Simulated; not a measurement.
Free-standing sheets of CaO, P-3m1 layer and MgBr2, 1T layer are relaxed with r²SCAN+D4 in a plane-wave PAW code, and their levels computed with HSE06. Aligned at the vacuum level, what band offsets and what type of junction result?

CaO: VBM -5.04, CBM -1.05 eV; MgBr2: VBM -8.19, CBM -2.10 eV. Valence offset 3.15 eV (CaO higher), conduction offset 1.05 eV (MgBr2 lower): type II (staggered).

Mismatch of the primitive lattice constants: 3.864 against 3.836 Å, 0.7 %.

Natural alignment of Kohn–Sham levels: no interface dipole, strain or quasiparticle shift.

All cells were relaxed under the symmetry of their starts (and spin orders); stability against distortions was not tested throughout. Spin–orbit coupling is left out wherever it is not named. Constructed layers (a layer type filled with these elements): CaO, P-3m1 layer.

Potentials: the later of the program's two PAW sets.

Edges and masses are those of Kohn–Sham bands, whose gap is no quasiparticle gap.
